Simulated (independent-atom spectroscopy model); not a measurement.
Calculated: angle-resolved photoelectron peak ratio of a uniform film on a substrate, with effective attenuation lengths from TPP-2M inelastic mean free paths (nominal band gaps) corrected for elastic scattering by the single-scattering albedo, Dirac-Hartree-Slater cross sections, magic-angle geometry in the dipole approximation. Angles are from the surface normal. Film Co (8.26 g/cm³) on MgO (3.58 g/cm³), photon energy 1486.7 eV, peaks Co 2p3/2 (film) and Mg 1s (substrate).

Attenuation lengths: 0.938 nm for the film peak in the film, 0.365 nm for the substrate peak in the film and 0.545 nm in the substrate.

Q: The model is R = R∞·[1 − exp(−d/(L_f cos θ))]/exp(−d/(L_s cos θ)), with L_f and L_s the lengths of the film and substrate peaks in the film, and R∞ = 2.906 the ratio of the two bulk signals. How thick is the film?

```tsv
emission angle (°)	film/substrate ratio
0	3.64
10	3.75
20	4.13
30	4.90
40	6.43
45	7.77
50	9.84
55	13.3
```

A: d = 0.44 nm. At normal emission 1 − exp(−d/L_f) = 0.374 and exp(−d/L_s) = 0.299, which gives R ≈ 3.64.
